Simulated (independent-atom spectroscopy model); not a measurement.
## X-ray reflectivity of InP / SiC

Simulated: specular X-ray reflectivity by Parratt recursion with Névot-Croce roughness and Henke factors; no beam divergence or background; θ is the grazing angle of incidence, not 2θ. Photon energy 10000 eV; layers from the top.

```tsv
layer	density (g/cm³)	thickness (nm)	roughness of its top (nm)
InP	4.42	1.77	0.37
SiC	3.21	substrate	0.59
```

(θ (°), log₁₀ R): (0.100, -0.02), (0.150, -0.03), (0.200, -0.06), (0.250, -1.06), (0.300, -1.54), (0.350, -1.87), (0.400, -2.14), (0.450, -2.35), (0.500, -2.54), (0.550, -2.70), (0.600, -2.85), (0.650, -2.99), (0.700, -3.12), (0.750, -3.25), (0.800, -3.36), (0.850, -3.48), (0.900, -3.59), (0.950, -3.70), (1.000, -3.81), (1.050, -3.91), (1.100, -4.02), (1.150, -4.12), (1.200, -4.23), (1.250, -4.33), (1.300, -4.43), (1.350, -4.53), (1.400, -4.64), (1.450, -4.74), (1.500, -4.83), (1.550, -4.93), (1.600, -5.03), (1.650, -5.12), (1.700, -5.22), (1.750, -5.31), (1.800, -5.40), (1.850, -5.48), (1.900, -5.57), (1.950, -5.65), (2.000, -5.73), (2.050, -5.81), (2.100, -5.89), (2.150, -5.96), (2.200, -6.04), (2.250, -6.12), (2.300, -6.19), (2.350, -6.27), (2.400, -6.35), (2.450, -6.42), (2.500, -6.50), (2.550, -6.58)

The reflectivity stays below one half from 0.25° on. Away from its ends the grid shows no minima deeper than 0.02 in log₁₀ R, and log₁₀ R is -6.6 at 2.55°.
